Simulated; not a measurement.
Input file for the program:

Input:
```yaml
crystal:
  lattice:
    - [3.8681981319, 2.1515733545, 0.0]
    - [-3.8681981319, 2.1515733545, 0.0]
    - [-0.1098443029, 0.0, 5.3175088455]
  atoms:
    - { symbol: Te, position: [0.2510568288, 0.2510568288, 0.5] }
    - { symbol: Se, position: [0.7609175322, 0.988025639, 0.8404389614] }
    - { symbol: Se, position: [0.988025639, 0.7609175322, 0.1595610386] }
kpoints:
  mp_grid: { grid: [7, 7, 5] }
hamiltonian:
  xc: r2scan
  dispersion: d4
  pseudopotentials: { kind: paw }
scf:
  occupations: { method: gaussian, width: 0.01 }
relax:
  f_tol: 0.01
  max_steps: 60
  cell: { stress_tol: 0.008 }
output: { eigenvalues: true }
```

Output (shortened):

```
Pseudopotential: Te, paw, valence charge 16
Pseudopotential: Se, paw, valence charge 16
Functional definition: r2SCAN
Crystal: 3 atoms, lattice volume = 88.512 Å³
Basis set: ecut = 500 eV, 2237 PW (Γ), exchange–correlation on 144×144×160 points (64 copies of the dense FFT grid, shifted against one another)
Bands: 29, of which v1, the nominal top of the filled ones, is band 24 counted from 1 (23 counted from 0)
Symmetry: 2 space group operations
Space group: C2 (ITA 5), of the structure as read, at distance tolerance 4.5e-5 Å
k-points: 72 of 245 (time reversal used)
SCF iter   1: F=—  HF=-17951.506098 eV  |F-HF|=—  |Δ(HF+E_count)|=         —  Δρ=3.18e-3  dr2=8.59e-3  dr2_τ=6.41e-3  ethr=1.77e-3  ⟨swp⟩=7.3  Hψ=9697  notcnv=0
preconditioner: auto → Resta (q_TF=auto, 2.464 Å⁻¹)
SCF iter   2: F=—  HF=-17951.515277 eV  |F-HF|=—  |Δ(HF+E_count)|=   9.18e-3  Δρ=1.88e-3  dr2=1.94e-3  dr2_τ=5.77e-5  ethr=1.79e-5  ⟨swp⟩=3.0  Hψ=4939  notcnv=0  defer=72
SCF iter   3: F=—  HF=-17951.516054 eV  |F-HF|=—  |Δ(HF+E_count)|=   7.77e-4  Δρ=8.07e-4  dr2=3.63e-4  dr2_τ=9.41e-6  ethr=4.05e-6  ⟨swp⟩=2.0  Hψ=2743  notcnv=0  defer=72
SCF iter   4: F=—  HF=-17951.516310 eV  |F-HF|=—  |Δ(HF+E_count)|=   2.56e-4  Δρ=1.36e-4  dr2=1.59e-5  dr2_τ=3.25e-7  ethr=7.57e-7  ⟨swp⟩=2.0  Hψ=2953  notcnv=0  defer=72
SCF iter   5: F=—  HF=-17951.516322 eV  |F-HF|=—  |Δ(HF+E_count)|=   1.25e-5  Δρ=3.55e-5  dr2=1.37e-6  dr2_τ=3.87e-8  ethr=3.32e-8  ⟨swp⟩=2.0  Hψ=2679  notcnv=0  defer=72
SCF iter   6: F=-17951.516323 eV  HF=-17951.516323 eV  |F-HF|=1.70e-8  |Δ(HF+E_count)|=   1.00e-6  Δρ=7.36e-6  dr2=6.25e-8  dr2_τ=9.60e-10  ethr=2.08e-10  ⟨swp⟩=8.7  Hψ=10059  notcnv=0
SCF 1 converged in 6 iterations: F = -17951.516323 eV  dr2 = 6.25e-8
relax step   1: F+E_penalty+E_count = -17951.51632336 eV  Δ(F+E_penalty+E_count) = +0.000e0 eV  max|allowed force component| = 3.192e-3 eV/Å  Δτ_max = 0.0000 Å  P =  0.000 GPa  Ω = 88.512 Å³  (6 SCF iters, dr2 threshold 1.00e-7 eV, accepted)
Crystal: 3 atoms, lattice volume = 88.444 Å³
iter 1 solved again at ethr=4.85e-9 eV; its pass at ethr=3.10e-3 eV (dr2=2.33e-6 eV) is discarded
SCF iter   1: F=—  HF=-17951.516318 eV  |F-HF|=—  |Δ(HF+E_count)|=         —  Δρ=5.74e-5  dr2=2.03e-6  dr2_τ=1.06e-5  ethr=4.85e-9  ⟨swp⟩=3.0  Hψ=11318  notcnv=0
preconditioner: auto → Resta (q_TF=auto, 2.464 Å⁻¹)
SCF iter   2: F=—  HF=-17951.516335 eV  |F-HF|=—  |Δ(HF+E_count)|=   1.62e-5  Δρ=2.93e-5  dr2=5.02e-7  dr2_τ=1.09e-8  ethr=4.23e-9  ⟨swp⟩=2.0  Hψ=3096  notcnv=0
SCF iter   3: F=—  HF=-17951.516335 eV  |F-HF|=—  |Δ(HF+E_count)|=   1.43e-7  Δρ=8.06e-6  dr2=4.95e-8  dr2_τ=1.49e-9  ethr=1.05e-9  ⟨swp⟩=2.0  Hψ=2691  notcnv=0
SCF iter   4: F=—  HF=-17951.516335 eV  |F-HF|=—  |Δ(HF+E_count)|=   3.09e-8  Δρ=1.74e-6  dr2=2.33e-9  dr2_τ=4.76e-11  ethr=1.03e-10  ⟨swp⟩=2.0  Hψ=2736  notcnv=0
SCF iter   5: F=-17951.516335 eV  HF=-17951.516335 eV  |F-HF|=7.28e-11  |Δ(HF+E_count)|=   2.46e-9  Δρ=4.06e-7  dr2=2.22e-10  dr2_τ=7.36e-12  ethr=1.78e-12  ⟨swp⟩=5.0  Hψ=7313  notcnv=0
SCF 2 converged in 5 iterations: F = -17951.516335 eV  dr2 = 2.22e-10
relax step   2: F+E_penalty+E_count = -17951.51633489 eV  Δ(F+E_penalty+E_count) = -1.153e-5 eV  max|allowed force component| = 1.856e-3 eV/Å  Δτ_max = 0.0009 Å  P = +0.006 GPa  Ω = 88.444 Å³  energy of the carried Pulay correction = +4.480e-6 eV  (5 SCF …
Crystal: 3 atoms, lattice volume = 88.419 Å³
iter 1 solved again at ethr=6.72e-9 eV; its pass at ethr=3.10e-3 eV (dr2=3.23e-6 eV) is discarded
SCF iter   1: F=—  HF=-17951.516334 eV  |F-HF|=—  |Δ(HF+E_count)|=         —  Δρ=6.61e-5  dr2=3.13e-6  dr2_τ=5.90e-6  ethr=6.72e-9  ⟨swp⟩=3.0  Hψ=11360  notcnv=0
preconditioner: auto → Resta (q_TF=auto, 2.464 Å⁻¹)
SCF iter   2: F=—  HF=-17951.516342 eV  |F-HF|=—  |Δ(HF+E_count)|=   8.75e-6  Δρ=3.28e-5  dr2=6.28e-7  dr2_τ=9.65e-9  ethr=6.53e-9  ⟨swp⟩=2.0  Hψ=2736  notcnv=0
SCF iter   3: F=—  HF=-17951.516342 eV  |F-HF|=—  |Δ(HF+E_count)|=   1.65e-7  Δρ=7.19e-6  dr2=3.77e-8  dr2_τ=1.01e-9  ethr=1.31e-9  ⟨swp⟩=3.0  Hψ=3771  notcnv=0
SCF iter   4: F=—  HF=-17951.516342 eV  |F-HF|=—  |Δ(HF+E_count)|=   3.45e-8  Δρ=2.04e-6  dr2=4.51e-9  dr2_τ=1.44e-10  ethr=7.86e-11  ⟨swp⟩=2.0  Hψ=3816  notcnv=0
SCF iter   5: F=-17951.516342 eV  HF=-17951.516342 eV  |F-HF|=1.75e-10  |Δ(HF+E_count)|=   1.01e-9  Δρ=6.53e-7  dr2=4.59e-10  dr2_τ=1.63e-11  ethr=2.41e-12  ⟨swp⟩=5.0  Hψ=8105  notcnv=0
SCF 3 converged in 5 iterations: F = -17951.516342 eV  dr2 = 4.59e-10
relax step   3: F+E_penalty+E_count = -17951.51634248 eV  Δ(F+E_penalty+E_count) = -7.587e-6 eV  max|allowed force component| = 2.754e-3 eV/Å  Δτ_max = 0.0009 Å  P = -0.008 GPa  Ω = 88.419 Å³  energy of the carried Pulay correction = +6.258e-6 eV  (5 SCF …
Crystal: 3 atoms, lattice volume = 88.394 Å³
Basis set: ecut = 500 eV, 2233 PW (Γ), exchange–correlation on 144×144×160 points (64 copies of the dense FFT grid, shifted against one another)
iter 1 solved again at ethr=2.83e-9 eV; its pass at ethr=3.10e-3 eV (dr2=1.36e-6 eV) is discarded
SCF iter   1: F=—  HF=-17951.516341 eV  |F-HF|=—  |Δ(HF+E_count)|=         —  Δρ=4.60e-5  dr2=1.51e-6  dr2_τ=3.97e-6  ethr=2.83e-9  ⟨swp⟩=3.0  Hψ=11458  notcnv=0
preconditioner: auto → Resta (q_TF=auto, 2.464 Å⁻¹)
SCF iter   2: F=—  HF=-17951.516348 eV  |F-HF|=—  |Δ(HF+E_count)|=   6.64e-6  Δρ=2.45e-5  dr2=3.92e-7  dr2_τ=5.85e-9  ethr=2.83e-9  ⟨swp⟩=2.0  Hψ=2736  notcnv=0
SCF iter   3: F=—  HF=-17951.516348 eV  |F-HF|=—  |Δ(HF+E_count)|=   7.46e-8  Δρ=4.71e-6  dr2=1.91e-8  dr2_τ=6.86e-10  ethr=8.17e-10  ⟨swp⟩=2.0  Hψ=2736  notcnv=0
SCF iter   4: F=—  HF=-17951.516348 eV  |F-HF|=—  |Δ(HF+E_count)|=   2.14e-8  Δρ=1.65e-6  dr2=2.28e-9  dr2_τ=5.73e-11  ethr=3.97e-11  ⟨swp⟩=3.0  Hψ=3870  notcnv=0
SCF iter   5: F=-17951.516348 eV  HF=-17951.516348 eV  |F-HF|=1.67e-10  |Δ(HF+E_count)|=   3.03e-9  Δρ=5.51e-7  dr2=3.80e-10  dr2_τ=1.57e-11  ethr=1.26e-12  ⟨swp⟩=5.0  Hψ=8084  notcnv=0
SCF 4 converged in 5 iterations: F = -17951.516348 eV  dr2 = 3.80e-10
relax step   4: F+E_penalty+E_count = -17951.51634798 eV  Δ(F+E_penalty+E_count) = -5.504e-6 eV  max|allowed force component| = 8.564e-4 eV/Å  Δτ_max = 0.0004 Å  P =  0.000 GPa  Ω = 88.394 Å³  energy of the carried Pulay correction = +8.031e-6 eV  (5 SCF …
Crystal: 3 atoms, lattice volume = 88.394 Å³
iter 1 solved again at ethr=1.31e-7 eV; its pass at ethr=3.10e-3 eV (dr2=6.27e-5 eV) is discarded
SCF iter   1: F=—  HF=-17951.516341 eV  |F-HF|=—  |Δ(HF+E_count)|=         —  Δρ=1.89e-6  dr2=2.75e-9  dr2_τ=8.00e-10  ethr=1.31e-7  ⟨swp⟩=3.1  Hψ=14971  notcnv=0
preconditioner: auto → Resta (q_TF=auto, 2.464 Å⁻¹)
SCF iter   2: F=—  HF=-17951.516341 eV  |F-HF|=—  |Δ(HF+E_count)|=   6.98e-7  Δρ=9.31e-7  dr2=6.21e-10  dr2_τ=8.59e-11  ethr=5.73e-12  ⟨swp⟩=4.0  Hψ=5971  notcnv=0
SCF iter   3: F=—  HF=-17951.516341 eV  |F-HF|=—  |Δ(HF+E_count)|=  9.09e-11  Δρ=6.34e-7  dr2=2.67e-10  dr2_τ=1.42e-11  ethr=1.29e-12  ⟨swp⟩=1.0  Hψ=2088  notcnv=0
SCF iter   4: F=—  HF=-17951.516341 eV  |F-HF|=—  |Δ(HF+E_count)|=  1.27e-10  Δρ=8.32e-8  dr2=6.68e-12  dr2_τ=2.21e-13  ethr=5.57e-13 (applied; sched 1.00e-12)  ⟨swp⟩=2.0  Hψ=2739  notcnv=0
SCF iter   5: F=—  HF=-17951.516341 eV  |F-HF|=—  |Δ(HF+E_count)|=  7.28e-12  Δρ=5.47e-8  dr2=2.89e-12  dr2_τ=9.52e-14  ethr=1.39e-14 (applied; sched 1.00e-12)  ⟨swp⟩=2.0  Hψ=3013  notcnv=0
SCF iter   6: F=-17951.516341 eV  HF=-17951.516341 eV  |F-HF|=0.00e0  |Δ(HF+E_count)|=    0.00e0  Δρ=2.46e-8  dr2=5.53e-13  dr2_τ=1.32e-14  ethr=1.00e-12  ⟨swp⟩=4.0  Hψ=8041  notcnv=0
SCF 5 converged in 6 iterations: F = -17951.516341 eV  dr2 = 5.53e-13
relax step   5: F+E_penalty+E_count = -17951.51634053 eV  Δ(F+E_penalty+E_count) = +7.451e-6 eV  max|allowed force component| = 8.547e-4 eV/Å  Δτ_max = 0.0000 Å  P =  0.000 GPa  Ω = 88.394 Å³  stress off target by 3.37e-3 GPa  SCF on the basis re-selected at …
basis re-selected at this cell: Δ(F+E_penalty+E_count) = +7.451e-6 eV, ΔP =  0.000 GPa vs the last step
the relaxation is at rest under the 2 symmetry operations that the run kept from its start: a minimum is not shown …
SCF converged after 6 iterations
Stability not checked: this state was not tested for a lower state beside it, because too few of the mixer's solves of this state at the end of the SCF gave a …
Free energy (F): -17951.516341 eV
Harris-Foulkes:  -17951.516341 eV  (|F-HF|=0.00e0)
Internal energy: -17951.516341 eV  (E = F + TS)
E sigma→0 (E₀):  -17951.516341 eV
Fermi energy:    7.815154 eV
--- Per-component energies (eV) ---
  E_band       = -1119.723888
  E_kinetic    = 414.289047
  E_local      = -6423.409713  (includes V_loc(G=0)·N_el)
  E_nonlocal   = -1498.897662
  E_hartree    = 3335.814293
  E_xc         = -309.920645
  E_vxc        = -320.978918  (∫ρ·V_xc dr)
  E_paw        = -8537.422686  (= ΣΔE_a)
  E_vpaw       = 20.311690  (= ΣTr[D̂ρ^β])
  E_aug_tail   = -0.000450  (compensation charges beyond the density's cutoff)
  E_vtau       = 17.333547  (kinetic-family band-sum trace: ∫τ·v_τ [+ j·A + Jᵃ·Aᵃ] dr)
  E_ewald      = -4928.306089
  E_disp       = -0.417750  (pairwise vdW)
  E_core_change = -3.244685  (= ΣΔE_core)
  E_smearing   =  0.000000  (= −TS)
  E_closure    = 0.000000  (closes the sum)
  Σ components = -17951.516341   (vs F -17951.516341, Δ=0.00e0)
  [band-id]    e_kinetic+e_local+e_nonlocal+2·e_hartree+e_vxc+e_vpaw+e_augmentation_tail+e_vtau = -1119.723873   (vs E_band -1119.723888, Δ=1.50e-5)
--- Forces (eV/Å), atoms counted from 1 ---
  atom   1  Te     0.00000000    -0.00072539     0.00000000
  atom   2  Se     0.00085469     0.00036279     0.00009049
  atom   3  Se    -0.00085469     0.00036279    -0.00009049
  max |Σ_I F_I| component: 1.97e-7 eV/Å
--- Stress (GPa, compression-positive) ---
       -0.003015       0.000000      -0.000875
        0.000000       0.002933       0.000000
       -0.000875       0.000000      -0.001217
  P = ⅓ Tr σ = -0.0004 GPa (-0.004 kbar)
--- Band table (eV; the first three rows and the last of 72) ---
  k-point 0: bands = ["-41.7596", "-41.7253", "-41.7203", "-41.7006", "-41.5726", "-41.5677", "-41.5111", "-41.5095", "-41.4823", "-41.4730", "-30.8701", "-30.8600", "-30.6406", "-30.6014", "-30.5428", "-8.3781", "-4.8646", "-3.4864", "3.5264", "3.8019", …
  k-point 1: bands = ["-41.7596", "-41.7253", "-41.7203", "-41.7006", "-41.5726", "-41.5677", "-41.5110", "-41.5095", "-41.4823", "-41.4730", "-30.8701", "-30.8600", "-30.6406", "-30.6014", "-30.5428", "-8.2278", "-5.5935", "-2.7453", "3.1973", "3.8217", …
  k-point 2: bands = ["-41.7596", "-41.7253", "-41.7203", "-41.7006", "-41.5726", "-41.5677", "-41.5110", "-41.5095", "-41.4823", "-41.4730", "-30.8701", "-30.8600", "-30.6406", "-30.6014", "-30.5428", "-7.8608", "-6.4754", "-1.9245", "2.7324", "4.0161", …
  k-point 71: bands = ["-41.7593", "-41.7251", "-41.7203", "-41.7008", "-41.5726", "-41.5676", "-41.5114", "-41.5092", "-41.4834", "-41.4720", "-30.8700", "-30.8601", "-30.6403", "-30.6007", "-30.5429", "-7.7101", "-5.5992", "-3.1858", "1.9730", "2.5237", …
--- Relaxed structure (4 steps of the walk, 4 accepted, 1 SCFs on fresh bases) ---
  F+E_penalty+E_count = -17951.51634053 eV   max|allowed force component| = 8.547e-4 eV/Å   (the final SCF, on the basis selected at the relaxed cell)
  cell:  # Å, volume = 88.3944 Å³
    - [3.8602636693021193, 2.1523944807748636, 0.0015734713577493166]
    - [-3.8602636693021193, 2.1523944807748636, -0.0015734713577493166]
    - [-0.10745598072494497, 2.605028642236883e-19, 5.319274299527856]
  atoms:
    - { symbol: Te, position: [0.25110648811463854, 0.25110648811463854, 0.5] }
    - { symbol: Se, position: [0.7606917599714471, 0.9882017519139141, 0.8403962095975074] }
    - { symbol: Se, position: [0.9882017519139142, 0.760691759971447, 0.1596037904024925] }
```

Cost: around 4 core-minutes (rough) on shared cores.

The first step of the workflow began from a Materials Project structure, measured or hypothetical; the Crystallography Open Database copy checked does not list it. Its standing as an ambient phase is unchecked. Symmetry was held in the r²SCAN+D4 relaxation; whether a distortion lowers the energy is not shown. Spin–orbit coupling is left out wherever it is not named.

Potentials: the later of the program's two PAW sets.

The program is a plane-wave DFT code.
